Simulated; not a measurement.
**Sn4As and its competing phases**

These are results of an electronic-structure code, DFT PBE, scalar-relativistic, plane waves, PAW, not measurements. All cells share a 420 eV cutoff and Γ-centred k meshes spaced at most about 0.3 Å⁻¹ (about 0.25 or finer for metals, 2π included). No spin polarisation.

The zero of energy is the elements' standard structures at the same level; no fitted shifts are applied. The references include grey tin.

These are static total energies at zero pressure. In Sn4As3 R-3m an odd number of electrons in the primitive cell allows no gap without spin; a larger cell or a magnetic state could open one. The reference form of As is held partly by dispersion forces, which this level lacks.

The competitors are the elements and 4 reference phases of this chemical system (from databases or known types: Sn3As, Sn3As4, Sn4As3, SnAs), relaxed at the same level; other known phases may be missing.

The candidate was reached from: random cell.

Space group P4/mmm (No. 123). a = 4.467 Å, b = 4.467 Å, c = 7.312 Å, α = 90.00°, β = 90.00°, γ = 90.00°
```csv
atom,site,symmetry,x,y,z
Sn,4i,2mm.,0.0000,0.5000,0.7859
As,1d,4/mmm,0.5000,0.5000,0.5000
```

The lowest competing mixture at this composition:

```tsv
phase	space group	source	share of atoms	ΔE_f (eV/atom)
Sn	-	element	0.5333	0.000
Sn4As3	R-3m (No. 166)	COD	0.4667	-0.074
```

Task: What are the hull's energy here, the candidate's formation energy and its margin?

Result: The hull lies at -0.035 eV/atom, the weighted sum of the last column. The candidate has 0.137 eV/atom, which is 172 meV/atom above it. The candidate matches no cell in the subsets of the Crystallography Open Database and the Materials Project at hand. It is metastable at best. Whether it is a true minimum wasn't tested by phonons.
